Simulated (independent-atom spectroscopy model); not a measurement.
**X-ray reflectivity of CoSi₂ / CuO / Sc / Ag / Si**

Calculated: specular X-ray reflectivity by Parratt recursion with Névot-Croce roughness and Henke factors; no beam divergence or background; θ is the grazing angle of incidence, not 2θ. Photon energy 8047.8 eV; layers from the top.

```
layer  density (g/cm³)  thickness (nm)  roughness of its top (nm)
CoSi₂             4.42            4.43                       0.93
  CuO             5.78            13.8                       0.26
   Sc             2.96            2.79                       0.84
   Ag            10.03            5.27                       0.36
   Si             2.33       substrate                       0.29
```

(θ (°), log₁₀ R): (0.090, -0.02), (0.130, -0.03), (0.170, -0.04), (0.210, -0.05), (0.250, -0.07), (0.290, -0.10), (0.330, -0.24), (0.370, -1.31), (0.410, -0.66), (0.450, -1.06), (0.490, -1.01), (0.530, -0.94), (0.570, -1.18), (0.610, -1.40), (0.650, -1.35), (0.690, -1.46), (0.730, -1.85), (0.770, -2.34), (0.810, -2.30), (0.850, -2.38), (0.890, -2.84), (0.930, -3.35), (0.970, -3.28), (1.010, -3.66), (1.050, -3.47), (1.090, -2.87), (1.130, -2.69), (1.170, -2.77), (1.210, -2.97), (1.250, -3.01), (1.290, -2.94), (1.330, -2.96), (1.370, -3.09), (1.410, -3.24), (1.450, -3.38), (1.490, -3.54), (1.530, -3.71), (1.570, -3.84), (1.610, -4.00), (1.650, -4.40)

The reflectivity stays below one half from 0.37° on. Away from its ends the grid shows 7 minima deeper than 0.02 in log₁₀ R, and log₁₀ R is -4.4 at 1.65°.
